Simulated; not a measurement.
Input file for the program:

Input:
```yaml
crystal:
  lattice:
    - [3.9696115828, 0.0, 0.0]
    - [-1.9848057914, 3.4377844739, 0.0]
    - [0.0, 0.0, 3.7628039352]
  atoms:
    - { symbol: Yb, position: [0.0, 0.0, 0.0] }
    - { symbol: Si, position: [0.6666666667, 0.3333333333, 0.5] }
    - { symbol: Si, position: [0.3333333333, 0.6666666667, 0.5] }
kpoints:
  mp_grid: { grid: [12, 12, 11] }
basis: { xc_grid: 2 }
hamiltonian:
  xc: lda
  pseudopotentials: { kind: paw }
scf:
  occupations: { method: gaussian, width: 0.05 }
relax:
  f_tol: 0.002
  max_steps: 60
  cell: { stress_tol: 0.015 }
output: { eigenvalues: true }
```

Output (shortened):

```
Pseudopotential: Yb, paw, valence charge 24
Pseudopotential: Si, paw, valence charge 4
Functional definition: SPW92
Crystal: 3 atoms, lattice volume = 51.350 Å³
Basis set: ecut = 420 eV, 1009 PW (Γ), exchange–correlation on 54×54×54 points (8 copies of the dense FFT grid, shifted against one another)
Bands: 20, of which v1, the nominal top of the filled ones, is band 16 counted from 1 (15 counted from 0)
Symmetry: 24 space group operations
Space group: P6/mmm (ITA 191), of the structure as read, at distance tolerance 3.7e-5 Å
k-points: 114 of 1584
SCF iter   1: F=—  HF=-14779.778887 eV  |F-HF|=—  |Δ(HF+E_count)|=         —  Δρ=1.43e-2  dr2=1.18e-1  ethr=1.77e-3  ⟨swp⟩=6.5  Hψ=12772  notcnv=0
preconditioner: auto → Kerker (q_TF=auto, 2.522 Å⁻¹)
SCF iter   2: F=—  HF=-14779.768785 eV  |F-HF|=—  |Δ(HF+E_count)|=   1.01e-2  Δρ=4.28e-3  dr2=1.41e-2  ethr=3.70e-4  ⟨swp⟩=2.1  Hψ=4439  notcnv=0
SCF iter   3: F=—  HF=-14779.766201 eV  |F-HF|=—  |Δ(HF+E_count)|=   2.58e-3  Δρ=1.99e-3  dr2=3.71e-3  ethr=4.40e-5  ⟨swp⟩=1.6  Hψ=3160  notcnv=0
SCF iter   4: F=—  HF=-14779.765690 eV  |F-HF|=—  |Δ(HF+E_count)|=   5.11e-4  Δρ=4.31e-4  dr2=7.60e-5  ethr=1.16e-5  ⟨swp⟩=2.4  Hψ=3583  notcnv=0
SCF iter   5: F=—  HF=-14779.765701 eV  |F-HF|=—  |Δ(HF+E_count)|=   1.10e-5  Δρ=1.24e-4  dr2=8.62e-6  ethr=2.37e-7  ⟨swp⟩=2.0  Hψ=3020  notcnv=0
SCF iter   6: F=—  HF=-14779.765703 eV  |F-HF|=—  |Δ(HF+E_count)|=   2.48e-6  Δρ=2.97e-5  dr2=5.47e-7  ethr=2.69e-8  ⟨swp⟩=2.0  Hψ=4112  notcnv=0
SCF iter   7: F=-14779.765703 eV  HF=-14779.765703 eV  |F-HF|=6.28e-8  |Δ(HF+E_count)|=   4.41e-7  Δρ=1.05e-5  dr2=6.93e-8  ethr=3.13e-10  ⟨swp⟩=8.5  Hψ=14348  notcnv=0
SCF 1 converged in 7 iterations: F = -14779.765703 eV  dr2 = 6.93e-8
relax step   1: F+E_penalty+E_count = -14779.76570266 eV  Δ(F+E_penalty+E_count) = +0.000e0 eV  max|allowed force component| = 1.480e-16 eV/Å  Δτ_max = 0.0000 Å  P = -0.307 GPa  Ω = 51.350 Å³  (7 SCF iters, dr2 threshold 1.00e-7 eV, accepted)
Crystal: 3 atoms, lattice volume = 51.134 Å³
Basis set: ecut = 420 eV, 997 PW (Γ), exchange–correlation on 54×54×54 points (8 copies of the dense FFT grid, shifted against one another)
iter 1 solved again at ethr=6.70e-6 eV; its pass at ethr=3.10e-3 eV (dr2=2.14e-3 eV) is discarded
SCF iter   1: F=—  HF=-14779.766080 eV  |F-HF|=—  |Δ(HF+E_count)|=         —  Δρ=1.97e-3  dr2=1.73e-3  ethr=6.70e-6  ⟨swp⟩=2.0  Hψ=12577  notcnv=0
preconditioner: auto → Kerker (q_TF=auto, 2.523 Å⁻¹)
SCF iter   2: F=—  HF=-14779.765937 eV  |F-HF|=—  |Δ(HF+E_count)|=   1.43e-4  Δρ=7.34e-4  dr2=2.53e-4  ethr=5.42e-6  ⟨swp⟩=1.0  Hψ=2284  notcnv=0
SCF iter   3: F=—  HF=-14779.765903 eV  |F-HF|=—  |Δ(HF+E_count)|=   3.34e-5  Δρ=2.69e-4  dr2=3.79e-5  ethr=7.92e-7  ⟨swp⟩=2.0  Hψ=2944  notcnv=0
SCF iter   4: F=—  HF=-14779.765898 eV  |F-HF|=—  |Δ(HF+E_count)|=   4.85e-6  Δρ=3.71e-5  dr2=7.16e-7  ethr=1.19e-7  ⟨swp⟩=1.8  Hψ=3106  notcnv=0
SCF iter   5: F=—  HF=-14779.765899 eV  |F-HF|=—  |Δ(HF+E_count)|=   4.88e-7  Δρ=5.36e-6  dr2=1.04e-8  ethr=2.24e-9  ⟨swp⟩=2.1  Hψ=4154  notcnv=0
SCF iter   6: F=-14779.765899 eV  HF=-14779.765899 eV  |F-HF|=6.73e-8  |Δ(HF+E_count)|=   1.03e-7  Δρ=6.53e-6  dr2=7.04e-9  ethr=3.26e-11  ⟨swp⟩=6.3  Hψ=12112  notcnv=0
SCF 2 converged in 6 iterations: F = -14779.765899 eV  dr2 = 7.04e-9
relax step   2: F+E_penalty+E_count = -14779.76589864 eV  Δ(F+E_penalty+E_count) = -1.960e-4 eV  max|allowed force component| = 1.388e-16 eV/Å  Δτ_max = 0.0000 Å  P = +0.030 GPa  Ω = 51.134 Å³  energy of the carried Pulay correction = +6.271e-5 eV  (6 SCF …
Crystal: 3 atoms, lattice volume = 51.176 Å³
iter 1 solved again at ethr=3.04e-7 eV; its pass at ethr=3.10e-3 eV (dr2=9.73e-5 eV) is discarded
SCF iter   1: F=—  HF=-14779.765925 eV  |F-HF|=—  |Δ(HF+E_count)|=         —  Δρ=4.26e-4  dr2=7.79e-5  ethr=3.04e-7  ⟨swp⟩=2.0  Hψ=13439  notcnv=0
preconditioner: auto → Kerker (q_TF=auto, 2.523 Å⁻¹)
SCF iter   2: F=—  HF=-14779.765918 eV  |F-HF|=—  |Δ(HF+E_count)|=   6.79e-6  Δρ=1.67e-4  dr2=1.25e-5  ethr=2.44e-7  ⟨swp⟩=1.0  Hψ=2280  notcnv=0
SCF iter   3: F=—  HF=-14779.765917 eV  |F-HF|=—  |Δ(HF+E_count)|=   1.20e-6  Δρ=2.72e-5  dr2=5.18e-7  ethr=3.90e-8  ⟨swp⟩=1.3  Hψ=2748  notcnv=0
SCF iter   4: F=—  HF=-14779.765917 eV  |F-HF|=—  |Δ(HF+E_count)|=   6.98e-8  Δρ=7.62e-6  dr2=2.72e-8  ethr=1.62e-9  ⟨swp⟩=2.0  Hψ=4024  notcnv=0
iter 5 did not close the SCF: its close was put off for the readings that it lacked (scf_convergence_deferred on its scf_iter line)
SCF iter   5: F=-14779.765917 eV  HF=-14779.765917 eV  |F-HF|=1.46e-8  |Δ(HF+E_count)|=   8.91e-9  Δρ=2.91e-6  dr2=6.25e-9  ethr=8.50e-11  ⟨swp⟩=2.0  Hψ=4105  notcnv=0
SCF iter   6: F=-14779.765917 eV  HF=-14779.765917 eV  |F-HF|=1.39e-9  |Δ(HF+E_count)|=   1.54e-9  Δρ=7.82e-7  dr2=6.17e-10  ethr=1.95e-11  ⟨swp⟩=2.9  Hψ=9327  notcnv=0
SCF 3 converged in 6 iterations: F = -14779.765917 eV  dr2 = 6.17e-10
relax step   3: F+E_penalty+E_count = -14779.76591681 eV  Δ(F+E_penalty+E_count) = -1.817e-5 eV  max|allowed force component| = 1.850e-16 eV/Å  Δτ_max = 0.0000 Å  P = -0.005 GPa  Ω = 51.176 Å³  energy of the carried Pulay correction = +5.095e-5 eV  (6 SCF …
Crystal: 3 atoms, lattice volume = 51.176 Å³
iter 1 solved again at ethr=2.45e-6 eV; its pass at ethr=3.10e-3 eV (dr2=7.83e-4 eV) is discarded
SCF iter   1: F=—  HF=-14779.765860 eV  |F-HF|=—  |Δ(HF+E_count)|=         —  Δρ=5.91e-6  dr2=1.80e-8  ethr=2.45e-6  ⟨swp⟩=3.0  Hψ=18597  notcnv=0
preconditioner: auto → Kerker (q_TF=auto, 2.523 Å⁻¹)
SCF iter   2: F=—  HF=-14779.765863 eV  |F-HF|=—  |Δ(HF+E_count)|=   2.89e-6  Δρ=2.82e-6  dr2=2.68e-9  ethr=5.62e-11  ⟨swp⟩=4.1  Hψ=7392  notcnv=0
SCF iter   3: F=—  HF=-14779.765863 eV  |F-HF|=—  |Δ(HF+E_count)|=  2.86e-10  Δρ=2.08e-6  dr2=1.82e-9  ethr=8.38e-12  ⟨swp⟩=1.2  Hψ=2436  notcnv=0
SCF iter   4: F=—  HF=-14779.765863 eV  |F-HF|=—  |Δ(HF+E_count)|=  4.00e-10  Δρ=6.49e-7  dr2=2.73e-10  ethr=5.70e-12  ⟨swp⟩=2.3  Hψ=3891  notcnv=0
SCF iter   5: F=—  HF=-14779.765863 eV  |F-HF|=—  |Δ(HF+E_count)|=  6.55e-11  Δρ=2.32e-7  dr2=4.32e-11  ethr=1.00e-12  ⟨swp⟩=2.2  Hψ=3479  notcnv=0
SCF iter   6: F=—  HF=-14779.765863 eV  |F-HF|=—  |Δ(HF+E_count)|=    0.00e0  Δρ=1.45e-7  dr2=1.33e-11  ethr=1.00e-12  ⟨swp⟩=1.0  Hψ=2280  notcnv=0
SCF iter   7: F=—  HF=-14779.765863 eV  |F-HF|=—  |Δ(HF+E_count)|=  9.09e-12  Δρ=6.40e-8  dr2=3.14e-12  ethr=1.00e-12  ⟨swp⟩=1.0  Hψ=2280  notcnv=0
SCF iter   8: F=-14779.765863 eV  HF=-14779.765863 eV  |F-HF|=7.28e-12  |Δ(HF+E_count)|=  1.82e-12  Δρ=2.70e-8  dr2=4.95e-13  ethr=1.00e-12  ⟨swp⟩=6.0  Hψ=11114  notcnv=0
SCF 4 converged in 8 iterations: F = -14779.765863 eV  dr2 = 4.95e-13
relax step   4: F+E_penalty+E_count = -14779.76586325 eV  Δ(F+E_penalty+E_count) = +5.356e-5 eV  max|allowed force component| = 1.789e-16 eV/Å  Δτ_max = 0.0000 Å  P = -0.006 GPa  Ω = 51.176 Å³  stress off target by 1.08e-2 GPa  SCF on the basis re-selected at …
basis re-selected at this cell: Δ(F+E_penalty+E_count) = +5.356e-5 eV, ΔP = -0.001 GPa vs the last step
the relaxation is at rest under the 24 symmetry operations that the run kept from its start: a minimum is not shown …
SCF converged after 8 iterations
Free energy (F): -14779.765863 eV
Harris-Foulkes:  -14779.765863 eV  (|F-HF|=7.28e-12)
Internal energy: -14779.764366 eV  (E = F + TS)
E sigma→0 (E₀):  -14779.765114 eV
Entropy (-TS):   -0.001498 eV (-0.499 meV/atom)
Fermi energy:    13.410162 eV
--- Per-component energies (eV) ---
  E_band       = 120.285939
  E_kinetic    = 452.925547
  E_local      = -6356.210899  (includes V_loc(G=0)·N_el)
  E_nonlocal   = 595.758251
  E_hartree    = 2808.042981
  E_xc         = -279.448101
  E_vxc        = -307.585261  (∫ρ·V_xc dr)
  E_paw        = -8083.419735  (= ΣΔE_a)
  E_vpaw       = 119.312305  (= ΣTr[D̂ρ^β])
  E_aug_tail   = 0.000013  (compensation charges beyond the density's cutoff)
  E_ewald      = -3919.764851
  E_core_change = 2.352427  (= ΣΔE_core)
  E_smearing   = -0.001498  (= −TS)
  E_closure    = 0.000000  (closes the sum)
  Σ components = -14779.765863   (vs F -14779.765863, Δ=0.00e0)
  [band-id]    e_kinetic+e_local+e_nonlocal+2·e_hartree+e_vxc+e_vpaw+e_augmentation_tail = 120.285920   (vs E_band 120.285939, Δ=-1.87e-5)
--- Forces (eV/Å), atoms counted from 1 ---
  atom   1  Yb     0.00000000     0.00000000     0.00000000
  atom   2  Si     0.00000000     0.00000000     0.00000000
  atom   3  Si     0.00000000     0.00000000     0.00000000
  max |Σ_I F_I| component: 1.85e-17 eV/Å
--- Stress (GPa, compression-positive) ---
       -0.010810       0.000000       0.000000
        0.000000      -0.010810       0.000000
        0.000000       0.000000       0.002489
  P = ⅓ Tr σ = -0.0064 GPa (-0.064 kbar)
--- Band table (eV; the first three rows and the last of 114) ---
  k-point 0: bands = ["-37.9456", "-10.2810", "-10.1940", "-10.1940", "0.8056", "9.9636", "9.9636", "11.4502", "11.9827", "12.4853", "12.5030", "12.5030", "12.6241", "12.6241", "12.8025", "13.0607", "13.4703", "14.9832", "14.9832", "17.5757"]
  k-point 1: bands = ["-37.9451", "-10.3018", "-10.1921", "-10.1921", "0.8937", "10.0134", "10.0134", "10.7127", "12.0286", "12.5037", "12.5037", "12.6194", "12.6336", "12.6336", "12.8026", "13.4866", "13.6008", "14.6345", "14.6345", "18.0829"]
  k-point 2: bands = ["-37.9440", "-10.3568", "-10.1869", "-10.1869", "1.1433", "9.5680", "10.1544", "10.1544", "12.1547", "12.5061", "12.5061", "12.6459", "12.6650", "12.6650", "12.8029", "13.5411", "13.9970", "13.9970", "14.6219", "17.3245"]
  k-point 113: bands = ["-37.9351", "-10.4561", "-10.2874", "-10.2874", "4.3834", "4.3834", "8.4463", "10.5828", "10.5828", "12.6261", "12.6261", "12.6657", "12.6777", "12.7141", "12.7141", "12.7703", "14.7426", "16.9290", "16.9290", "17.9882"]
--- Relaxed structure (3 steps of the walk, 3 accepted, 1 SCFs on fresh bases) ---
  F+E_penalty+E_count = -14779.76586325 eV   max|allowed force component| = 1.789e-16 eV/Å   (the final SCF, on the basis selected at the relaxed cell)
  cell:  # Å, volume = 51.1757 Å³
    - [3.9662333276725223, 0.0, 0.0]
    - [-1.9831166638362612, 3.4348588191008935, 0.0]
    - [0.0, 0.0, 3.756440635321913]
  atoms:
    - { symbol: Yb, position: [0.0, 0.0, 0.0] }
    - { symbol: Si, position: [0.6666666666666666, 0.3333333333333333, 0.5] }
    - { symbol: Si, position: [0.3333333333333333, 0.6666666666666666, 0.5] }
```

Cost: about 40 core-seconds (a rough figure) on shared cores.

The first step of the workflow began from a Materials Project structure, measured or hypothetical; the Crystallography Open Database files this formula in space group No. 191, but the cells were not matched. Whether it is the stable phase at ambient conditions was not checked. The cell was relaxed with LDA under the symmetry of its start; of distortions, only those at the zone centre were tested. No spin polarisation was allowed. The 4f shell is in the valence. No Hubbard U is applied. Scalar-relativistic: spin–orbit coupling is off unless named, which matters more the heavier the elements.

Potentials: the later of the program's two PAW sets.

The program is a plane-wave DFT code.
